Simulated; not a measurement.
**Two-dimensional B, first-principles data**

B:
```
B
1.0
    1.60644     0.00000     0.00000
    0.00000     2.86239     0.00000
    0.00000     0.00000    28.00000
B
2
Direct
  0.00000   0.00000   0.48382
  0.50000   0.50000   0.51618
```
The layer is periodic in x and y and isolated along z.

Method: r²SCAN+D4 in a plane-wave PAW code. Lattice and atoms are relaxed at this level; other levels are named.

Structure:

| Property | Value |
|---|---|
| In-plane lattice | a = 1.606 Å, b = 2.862 Å |
| Distance between the outermost nuclei | 0.91 Å |

Electronic structure:

| Property | Result |
|---|---|
| Electronic character | metallic |
| Work function | 5.47 eV |

Phonons:

| Quantity | Value |
|---|---|
| Highest zone-centre frequency | 709 cm^-1 |
| Dynamical stability at Γ | no clearly imaginary mode |

Space group Pmmn (striped borophene-type). The layer was typed in or built on a layer type; whether it exists free-standing was not checked. The r²SCAN+D4 relaxation kept the symmetry of its start. As this level gives no gap, phonon frequencies hold no LO–TO term and depend on the k-mesh and smearing (Fermi–Dirac, 0.1 eV here).

Potentials: the later of the program's two PAW sets.
